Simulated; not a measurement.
Relaxed candidate structures of SiO2:

A. P4₁2₁2 (No. 92), tP12, AFLOW prototype A2B_tP12_92_b_a (as in SiO2); a = b = 5.0289 Å, c = 7.0108 Å, α = β = γ = 90.00°; Si 4a (0.298, 0.298, 0.000); O 8b (0.240, 0.102, 0.178)

B. P4/nmm, origin choice 1 (No. 129), tP6; a = b = 3.4186 Å, c = 4.1547 Å, α = β = γ = 90.00°; O 2a (0.000, 0.000, 0.000); O 2c (0.500, 0.000, 0.415); Si 2c (0.000, 0.500, 0.209)

C. Pbcn (No. 60), oP12; a = 4.0814 Å, b = 5.0405 Å, c = 4.4956 Å, α = β = γ = 90.00°; Si 4c (0.000, 0.652, 0.250); O 8d (0.232, 0.383, 0.420)

D. Pnma (No. 62), oP12; a = 8.6964 Å, b = 2.6768 Å, c = 4.3707 Å, α = β = γ = 90.00°; O 4c (0.033, 0.250, 0.212); O 4c (0.226, 0.250, 0.839); Si 4c (0.135, 0.750, 0.042)

E. P4₂/mnm (No. 136), tP6, rutile type; a = 4.1945 Å, b = 4.1945 Å, c = 2.6782 Å, α = 90.00°, β = 90.00°, γ = 90.00°; Si 2a (0.000, 0.000, 0.000); O 4g (0.194, 0.194, 0.500)

Q: Order them by energy per atom (lowest first) at the level PBEsol (plane waves to 420 eV, PAW, scalar-relativistic).

A: A (reference), E (+0.068 eV/atom), C (+0.121 eV/atom), D (+0.131 eV/atom), B (+1.018 eV/atom)

Q: Give each candidate's band gap.

A: No candidate is metallic. A: 5.57 eV (no spin-orbit coupling); B: 0.67 eV (no spin-orbit coupling); C: 5.64 eV (no spin-orbit coupling); D: 5.90 eV (no spin-orbit coupling); E: 5.36 eV (no spin-orbit coupling).

2 runs with a doubtful electronic state, a coarser numerical grid, an end not at rest or a source that can't be used are left out. 5 generated cells of layers, chains or molecules, poorly bound without dispersion, are left out. Each run could gain symmetry but not lose that of its start, so entries can be saddle points. Known phases of SiO2: A (α-cristobalite), C (seifertite, α-PbO2 type) and E (stishovite, rutile type); B and D are generated cells that were not matched to a known phase here. Stishovite, a high-pressure form, lies 0.068 eV/atom above α-cristobalite at this level. Energies are at zero temperature and pressure, without zero-point motion. No spin polarisation in the result. Gaps of cells over 8 atoms come from the SCF mesh and high-symmetry points alone.
